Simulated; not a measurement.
How far is this NbIn₄P₃ from the hull?

These are results of an electronic-structure code, DFT PBE, scalar-relativistic, plane waves, PAW, not measurements. Settings: cutoff 420 eV, Γ-centred meshes spaced at most about 0.3 Å⁻¹, and about 0.25 Å⁻¹ or finer for metals (2π included), Gaussian smearing. No spin polarisation.

The zero of energy is the elements' standard structures at the same level; no fitted shifts are applied. The references include black phosphorus.

These are static total energies at zero pressure. The reference form of P is held partly by dispersion forces, which this level lacks.

The competitors are the elements and 10 reference phases of this chemical system (from databases or known types, among them InP, InP3, Nb2P, Nb3In, Nb3P, Nb5P3, Nb7P4, NbIn), relaxed at the same level; other known phases may be missing.

The candidate was reached from: a relaxed cell, shaken at random and relaxed again.

```yaml
crystal:
  lattice:
    - [1.91994, 1.10848, 13.86994]
    - [-1.91994, 1.10848, 13.86994]
    - [0.00000, -2.21696, 13.86994]
  atoms:
    - { symbol: Nb, position: [0.00000, 0.00000, 0.00000] }
    - { symbol: In, position: [0.20414, 0.20414, 0.20414] }
    - { symbol: In, position: [0.79586, 0.79586, 0.79586] }
    - { symbol: In, position: [0.92518, 0.92518, 0.92518] }
    - { symbol: In, position: [0.07482, 0.07482, 0.07482] }
    - { symbol: P, position: [0.63375, 0.63375, 0.63375] }
    - { symbol: P, position: [0.36625, 0.36625, 0.36625] }
    - { symbol: P, position: [0.50000, 0.50000, 0.50000] }
```

Question: Where does it stand against these competitors?

Answer: Not stable. Its formation energy is -0.147 eV/atom. The lowest competing mixture at this composition is this:

| phase | space group | source | share of atoms | ΔE_f (eV/atom) |
| --- | --- | --- | --- | --- |
| In | - | element | 0.2500 | -0.0017 |
| InP | F-43m (No. 216) | Materials Project | 0.5000 | -0.245 |
| NbP | I4_1md (No. 109) | Materials Project | 0.2500 | -1.039 |

The lowest database cell of In (-0.0017) lies slightly below the reference, hence the non-zero entry.

The mixture lies at -0.383 eV/atom, and the candidate lies 0.24 eV/atom above it. The candidate matches no cell in the subsets of the Crystallography Open Database and the Materials Project at hand. The margin is far too high for a likely synthesis.
